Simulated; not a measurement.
Si in space group R-3m (No. 166; Si on 6c, Si on 6c, Si on 6c) under volume change, PBEsol in a plane-wave PAW code, shape and atoms relaxed at each volume.

```tsv
V (Å³/atom)	E − E(relaxed) (meV/atom)	P (GPa)	gap on the k-mesh (eV)
18.228	55.9	10.77	0.17
18.829	23.5	6.61	0.25
19.430	5.6	3.05	0.32
20.031	0.0	0.00	0.38
20.632	5.0	-2.61	0.44
21.233	19.1	-4.83	0.49
21.834	40.8	-6.72	0.53
```

**Question.** What does a third-order Birch–Murnaghan fit give for V₀, B₀ and B′?

**Answer.** V₀ = 20.03 Å³/atom, B₀ = 93.6 GPa, B′ = 4.2.

**Question.** How does the gap respond to pressure near equilibrium?

**Answer.** dE_g/d ln V ≈ 2.0 eV, so dE_g/dP = −(dE_g/d ln V)/B₀ ≈ -21 meV/GPa (for the gap sampled on this mesh).

The start of the workflow was typed in or built on a structure type; neither database checked (COD, Materials Project) lists it. It is not the phase usual at ambient conditions (space group No. 227). The PBEsol relaxation kept the symmetry of its start; of distortions, only those at the zone centre were tested.

Potentials: the later of the program's two PAW sets.
